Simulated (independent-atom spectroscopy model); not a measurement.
# X-ray reflectivity of InP / TiN / AlN / B₄C / MgO

Calculated: specular X-ray reflectivity by Parratt recursion with Névot-Croce roughness and Henke factors; no beam divergence or background; θ is the grazing angle of incidence, not 2θ. Photon energy 8047.8 eV; layers from the top.

```
layer  density (g/cm³)  thickness (nm)  roughness of its top (nm)
  InP             4.52            20.2                        0.7
  TiN             4.66            53.5                       0.47
  AlN             3.23            15.9                       0.26
  B₄C             2.24            25.8                       0.63
  MgO             3.58       substrate                       0.32
```

```
θ (°)  log₁₀ R
 0.06    -0.02
 0.07    -0.02
 0.08    -0.02
 0.09    -0.02
  0.1    -0.03
 0.11    -0.03
 0.12    -0.03
 0.13    -0.04
 0.14    -0.04
 0.15    -0.04
 0.16    -0.05
 0.17    -0.05
 0.18    -0.06
 0.19    -0.06
  0.2    -0.07
 0.21    -0.08
 0.22    -0.09
 0.23    -0.10
 0.24    -0.11
 0.25    -0.12
 0.26    -0.14
 0.27    -0.17
 0.28    -0.22
 0.29    -0.31
  0.3    -0.53
 0.31    -0.83
 0.32    -0.90
 0.33    -0.96
 0.34    -0.89
 0.35    -1.19
 0.36    -1.04
 0.37    -1.13
 0.38    -1.42
 0.39    -1.45
  0.4    -1.48
 0.41    -1.51
 0.42    -1.86
 0.43    -1.94
 0.44    -1.62
 0.45    -1.84
```

The reflectivity stays below one half from 0.29° on. Away from its ends the grid shows 3 minima deeper than 0.02 in log₁₀ R, and log₁₀ R is -1.8 at 0.45°. Above the critical angle this step would barely resolve the fastest fringes.
